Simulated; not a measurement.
TiPbO3 (cubic perovskite)

```yaml
crystal:
  lattice:
    - [3.96654, 0.00000, 0.00000]
    - [0.00000, 3.96654, 0.00000]
    - [0.00000, 0.00000, 3.96654]
  atoms:
    - { symbol: Pb, position: [0.00000, 0.00000, 0.00000] }
    - { symbol: Ti, position: [0.50000, 0.50000, 0.50000] }
    - { symbol: O, position: [0.00000, 0.50000, 0.50000] }
    - { symbol: O, position: [0.50000, 0.50000, 0.00000] }
    - { symbol: O, position: [0.50000, 0.00000, 0.50000] }
```

The volume is varied about the relaxed value V₀ at fixed cell shape. Symmetry pins the atoms to their sites.

These are PBE (plane waves to 420 eV, PAW, scalar-relativistic) values and carry that method's errors. k mesh 8×8×8 (Γ-centred), Fermi-Dirac smearing 0.05 eV. The energy includes the smearing's −TS. Stress and pressure are positive under compression. Spin-orbit coupling is left out, though Pb is heavy. The PAW data are the program's earlier set. This is a high-temperature form of TiPbO3. TiPbO3 is run without spin polarisation. TiPbO3 was relaxed with its symmetry unable to fall. ΔE is measured from the relaxed starting cell.

```
V (Å³/atom)  ΔE (meV/atom)
-----------  -------------
11.233                81.7
11.545            withheld
11.857                18.5
12.169                 4.4
12.481                 0.0
12.794                 4.0
13.106                15.4
13.418                33.2
13.730                56.6
```

Question: Fit a third-order Birch-Murnaghan form (E₀, V₀, B₀, B₀′ free) to the given rows and predict ΔE at V = 11.545.

Answer: Least squares on the 8 given rows: ΔE = E₀ + (9V₀B₀/16)·y²·[2 + (B₀′ − 4)y], y = (V₀/V)^(2/3) − 1, with V₀ = 12.482 Å³/atom, B₀ = 172.9 GPa (160.2 GPa = 1 eV/Å³; the term in eV is multiplied by 1000), B₀′ = 4.48, E₀ = -0.02 meV/atom; root-mean-square residual 0.03 meV/atom. At 11.545 the fit gives 43.7 meV/atom; the calculation gives 43.7 meV/atom, the same to the digits shown. For the pressure the fit gives 16.1 GPa against the computed 16.1 GPa.

(Under strain, the slope of the energy per volume gives the stress and its curvature an elastic modulus.)
